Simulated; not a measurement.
Be₂C:
```cif
data_C4Be8
_chemical_formula_sum 'Be8 C4'
_space_group_name_H-M_alt 'Fm-3m'
_space_group_IT_number 225
_space_group_name_Hall '-F 4 2 3'
_cell_length_a 4.32092
_cell_length_b 4.32092
_cell_length_c 4.32092
_cell_angle_alpha 90.000
_cell_angle_beta 90.000
_cell_angle_gamma 90.000
loop_
_atom_site_label
_atom_site_type_symbol
_atom_site_symmetry_multiplicity
_atom_site_Wyckoff_symbol
_atom_site_fract_x
_atom_site_fract_y
_atom_site_fract_z
_atom_site_occupancy
Be1 Be 8 c 0.25000 0.25000 0.25000 1
C1 C 4 a 0.00000 0.00000 0.00000 1
```
(The calculation used a cell of 3 atoms; values per cell refer to that cell.)

Relaxed with r²SCAN.

Q: Give the optical modes at the zone centre with their infrared and Raman activity from DFPT, r²SCAN in a plane-wave PAW code.

A: Transverse frequencies, without the LO–TO term; a row sums one degenerate level.

```csv
ω (cm⁻¹),degeneracy,IR ((D/Å)²/amu),Raman (Å⁴/amu),activity,symmetry
642,3,92.95,0,IR,T1u
711,3,0.00,0.80,Raman,T2g
```

Q: How high does the top mode go among those that the LO–TO term moves?

A: 955 cm⁻¹ for q along x.

The cell was relaxed with r²SCAN under the symmetry of its start; phonons on a q-mesh show no instability.

Potentials: the later of the program's two PAW sets.
